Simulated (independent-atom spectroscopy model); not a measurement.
Calculated thin-foil intensities (RBEB ionisation, xraylib yields and rates) for an ideal detector. Only a fixed set of main lines is modelled (Kα, Kβ; from Sc Lℓ, Lη, Lα, Lβ1-4,6,15, Lγ1-3; from Gd Mα and Mβ, which are rough), and Siegbahn partners within 80 eV are merged at their weighted mean. Lines under 0.5 % are left out. Conditions: 100 keV beam, spectrum up to 40 keV.

**Question.** Every element of the compound shows at least one peak. Which elements are present, and in what ratio?

| energy (keV) | relative intensity |
| --- | --- |
| 0.615 | 1.4 |
| 0.704 | 13.6 |
| 0.718 | 3.9 |
| 0.792 | 0.77 |
| 1.041 | 12.8 |
| 2.622 | 100.0 |
| 2.816 | 8.1 |
| 3.313 | 51.1 |
| 3.590 | 5.9 |
| 6.400 | 16.4 |
| 7.058 | 2.2 |

In this model the signal per atom, relative to the largest, is 0.965 for the peak at 6.400, 0.752 for the peak at 1.041, 0.979 for the peak at 2.622, 1.00 for the peak at 3.313.

**Answer.** K₃NaFeCl₆. Assignments: 0.615 Fe Lℓ, 0.704 Fe Lα1,2, 0.718 Fe Lβ1, 0.792 Fe Lβ3,4, 1.041 Na Kα1,2, 2.622 Cl Kα1,2, 2.816 Cl Kβ1,3, 3.313 K Kα1,2, 3.590 K Kβ1,3, 6.400 Fe Kα1,2, 7.058 Fe Kβ1,3. Intensity over signal per atom gives Fe 16.4/0.965 ≈ 17, Na 12.8/0.752 ≈ 17, Cl 100.0/0.979 ≈ 100, K 51.1/1.00 ≈ 51, in the ratio 1 : 1 : 6 : 3.
